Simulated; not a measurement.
NbGe₂P₄:
```
CELL_PARAMETERS angstrom
      3.62018     0.00000     0.00000
     -1.81009     3.13517     0.00000
      0.00000     0.00000    46.00000
ATOMIC_POSITIONS crystal
  P  0.33333 0.66667 0.39495
  Ge 0.66667 0.33333 0.41803
  P  0.66667 0.33333 0.46877
  Nb 0.00000 0.00000 0.50000
  P  0.66667 0.33333 0.53123
  Ge 0.66667 0.33333 0.58197
  P  0.33333 0.66667 0.60505
```
The layer is periodic in x and y and isolated along z.

Relaxed with PBE. Special points in fractions of this cell's reciprocal vectors: Γ (0.000, 0.000, 0.000); M (0.500, 0.000, 0.000); K (0.333, 0.333, 0.000).

**Question.** List the band energies nearest the Fermi level at these points for DFT-PBE with PAW potentials.

**Answer.** In eV from the Fermi level; about four levels below and three above (degenerate sets whole), none deeper than 8.9 eV; points with the same levels are listed once.

```json
[
 {"k": "Γ", "below": "-0.70 -0.70 -0.67 -0.54 -0.54", "above": "0.47 2.17 2.26"},
 {"k": "M", "below": "-1.86 -0.93 -0.53 -0.29", "above": "1.50 1.68 2.21"},
 {"k": "K", "below": "-2.76 -1.51 -1.42 -1.40", "above": "0.70 1.37 1.53"}
]
```

Space group P-6m2 (MA2Z4 (prismatic core, outer Z over the empty site)-type). The layer was typed in or built on a layer type; whether it exists free-standing was not checked. Symmetry was held in the PBE relaxation; whether a distortion lowers the energy is not shown. The workflow began spin-polarised and lost its moments. The cell computed holds one magnetic atom, so no antiferromagnetic order was within reach. Spin–orbit coupling is left out wherever it is not named.

Potentials: the later of the program's two PAW sets.
